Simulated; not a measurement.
# GaSn$_{3}$: energy from the work of forces and stress

```xyz
4
Lattice="-2.2724 2.2724 4.9107 2.2724 -2.2724 4.9107 2.2724 2.2724 -4.9107" Properties=species:S:1:pos:R:3 pbc="T T T"
Ga    0.0000    0.0000    0.0000
Sn    0.0000    2.2724    2.4554
Sn    2.2724    0.0000    2.4554
Sn    0.0000    0.0000    4.9107
```

The calculation used DFT PBEsol, scalar-relativistic, plane waves, PAW.

Plane waves to 420 eV, a k mesh through Γ of 14×14×14 on the computed 4-atom cell and Gaussian smearing (0.10 eV); no spin polarisation.

At the start the stress (GPa, compression positive, xx yy zz yz xz xy) is -1.31 -1.31 -1.67 0.00 0.00 0.00 and all forces are under 0.005 eV/Å. Each variant moves atoms by u and then strains the cell by ε, so an atom ends at (r + u)(1 + ε); shears are tensor components, each standing twice in ε. The starting volume is 101.43 Å³.

Variant 1: strain (xx yy zz yz xz xy, %) 2.27 2.27 0.77 0.00 0.00 0.00. There the stress is -3.55 -3.55 -3.82 0.00 0.00 0.00 GPa.

Variant 2: strain (xx yy zz yz xz xy, %) 4.11 4.11 5.61 0.00 0.00 0.00. There the stress is -5.94 -5.94 -6.40 0.00 0.00 0.00 GPa.

Variant 3: strain (xx yy zz yz xz xy, %) 4.38 4.38 -1.62 0.00 0.00 0.00. There the stress is -4.24 -4.24 -4.32 0.00 0.00 0.00 GPa.

Variant 4: strain (xx yy zz yz xz xy, %) 1.11 1.11 7.11 0.00 0.00 0.00. There the stress is -4.62 -4.62 -5.46 0.00 0.00 0.00 GPa.

Estimate each change of free energy from forces and stresses by the trapezoid rule along the path (r + tu)(1 + tε), t from 0 to 1, and compare with the computed change.

The derivative of the energy along the path is −F·u(1 + tε) for the atoms and −V σ(1 + tε)⁻¹ : ε for the cell, with F, σ and V taken at t (σ positive in compression; 1 eV/Å³ = 160.2 GPa). Averaging t = 0 and t = 1 gives, in meV per atom:
```csv
variant,work on atoms,work on cell,sum,computed
1,0.0,21.3,21.3,21.6
2,0.0,89.2,89.2,94.5
3,0.0,31.0,31.0,31.7
4,0.0,51.9,51.9,54.0
```

The rule is exact for a quadratic energy surface and overshoots a term ct³ by c/2, so the difference between the last two columns measures the net anharmonic part along the path (terms of opposite sign can cancel, and the finite basis adds a little): 2 to 6 % here.

Time and hardware: 5 timed runs behind this (PBEsol single point; inputs of 4 atoms) needed 35 to 80 s of wall time each (median 42 s), on one thread (processor not recorded). Launch command: `dft run input.yaml --threads 1 --pin off --max-ram 1331MiB --backend cpu --events-out ev --progress --plain --runs-dir out`. The program was a development build.
